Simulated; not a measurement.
Input:

Cu3Au:
```
CELL_PARAMETERS angstrom
      3.73441     0.00000     0.00000
      0.00000     3.73441     0.00000
      0.00000     0.00000     3.73441
ATOMIC_POSITIONS crystal
  Cu 0.00000 0.50000 0.50000
  Cu 0.50000 0.00000 0.50000
  Cu 0.50000 0.50000 0.00000
  Au 0.00000 0.00000 0.00000
```

This is the r²SCAN-relaxed structure.

Problem. All from plane-wave PAW r²SCAN, unless another level is named. Give the Hill bulk and shear moduli.

Solution. 161 and 51.3 GPa.

Problem. Next, the highest zone-centre frequency?

Solution. 216 cm⁻¹.

Space group Pm-3m (Cu3Au type). The cell was relaxed with r²SCAN under the symmetry of its start; of distortions, only those at the zone centre were tested. The run is not spin-polarised. As this level gives no gap, shear constants depend on the k-mesh and smearing (Fermi–Dirac, 0.1 eV here). As this level gives no gap, phonon frequencies hold no LO–TO term and depend on the k-mesh and smearing (Fermi–Dirac, 0.1 eV here). Spin–orbit coupling is left out wherever it is not named.

Potentials: the later of the program's two PAW sets.
